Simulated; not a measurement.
The relaxed structure here is a generated cell of W: the first start was made by placing the elements on the sites of a structure type, and the end was not matched to a known phase here, so it may be hypothetical. Known forms of W include space group No. 229.

One stationary structure of W. Space group Ia-3 (No. 206), AFLOW prototype A_cI16_206_c (as in Si). The numbers are results of r2SCAN (plane waves to 500 eV, PAW, scalar-relativistic), not measurements.

```cif
data_W16
_chemical_formula_sum 'W16'
_space_group_name_H-M_alt 'Ia-3'
_space_group_IT_number 206
_space_group_name_Hall '-I 2b 2c 3'
_cell_length_a 6.95543
_cell_length_b 6.95543
_cell_length_c 6.95543
_cell_angle_alpha 90.000
_cell_angle_beta 90.000
_cell_angle_gamma 90.000
loop_
_atom_site_label
_atom_site_type_symbol
_atom_site_symmetry_multiplicity
_atom_site_Wyckoff_symbol
_atom_site_fract_x
_atom_site_fract_y
_atom_site_fract_z
_atom_site_occupancy
W1 W 16 c 0.14154 0.14154 0.14154 1
```
(The calculation used a cell of 8 atoms; values per cell refer to that cell.)

- Volume per atom = 21.03 Å³
- Band gap = zero (metallic)
- Density of states at the Fermi level = about 0.99 states/eV/atom (0.05 eV Fermi–Dirac broadening, 10×10×10 k-mesh)
- Shortest distances = W–W 2.48 Å
- k-mesh = 10×10×10

Band energies at high-symmetry points (eV from the Fermi level; labels of this space group; no spin-orbit coupling), from −5 eV up to 2.0 eV:

```
point                                                                                                                                                                                            energies
-----  --------------------------------------------------------------------------------------------------------------------------------------------------------------------------------------------------
Γ                                -3.65 -3.65 -3.48 -3.48 -3.48 -2.89 -2.89 -2.89 -2.33 -2.15 -2.15 -2.09 -2.09 -2.09 -1.76 -1.45 -1.45 -1.45 -1.08 -1.08 -1.08 -0.17 -0.17 -0.17 0.28 0.28 1.63 1.63 1.63
H      -4.34 -4.34 -4.34 -3.78 -3.78 -3.78 -2.94 -2.94 -2.94 -2.78 -2.78 -2.78 -1.59 -1.59 -1.24 -1.19 -1.19 -1.19 -0.89 -0.89 -0.89 -0.17 -0.17 -0.17 -0.13 -0.13 -0.13 -0.13 -0.07 -0.07 1.62 1.62 1.62
N                             -4.05 -4.05 -3.36 -3.36 -3.01 -3.01 -2.94 -2.94 -2.09 -2.09 -1.86 -1.86 -1.65 -1.65 -1.56 -1.56 -1.10 -1.10 -0.62 -0.62 -0.22 -0.22 0.24 0.24 0.92 0.92 1.40 1.40 1.81 1.81
P                                     -4.83 -4.83 -4.83 -4.83 -3.47 -3.47 -3.47 -3.47 -2.31 -2.31 -2.31 -2.31 -1.58 -1.58 -1.58 -1.58 -1.13 -1.13 -1.13 -1.13 -0.85 -0.85 -0.85 -0.85 0.50 0.50 0.50 0.50
```

No spin polarisation in the result.

The run could not lose the symmetry of its start: the end is stationary, and may be a saddle point rather than a minimum.
